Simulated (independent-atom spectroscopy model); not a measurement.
Data sheet for ZnAs from an independent-atom model

Density 5.975 g/cm³ (from a cell in the Crystallography Open Database); formula mass 140 g/mol; mass fractions Zn 46.6 %, As 53.4 %.

**Ion backscattering.** Simulated ion backscattering from a thin film (Rutherford cross sections with L'Ecuyer screening, mean atomic weights, no energy loss or resonances); ideal resolution, and atoms about as light as the ion give no peak.

Conditions: 3 MeV ⁷Li ions, scattering angle 165°.

```csv
energy (keV),assignment,relative intensity,kinematic factor,cross section (b/sr)
1964,Zn,82.3,0.6547,1.17
2074,As,100.0,0.6912,1.43
```

**Neutron scattering length density.** Calculated from tabulated bound coherent scattering lengths (real part) and cross sections, with absorption scaled as 1/v; nuclear scattering only.

Wavelength 1.798 Å.

* Scattering length density: 3.14 × 10⁻⁶ Å⁻²
* Critical q: 0.0126 Å⁻¹
* Absorption coefficient: 0.144 cm⁻¹
* Incoherent coefficient: 0.00351 cm⁻¹
* N × coherent cross section (no crystal structure): 0.243 cm⁻¹
* 1/e length, absorption and incoherent: 67.8 mm
* X-ray scattering length density at Cu Kα (rₑNΣf₁, Henke): 43.7 × 10⁻⁶ Å⁻²
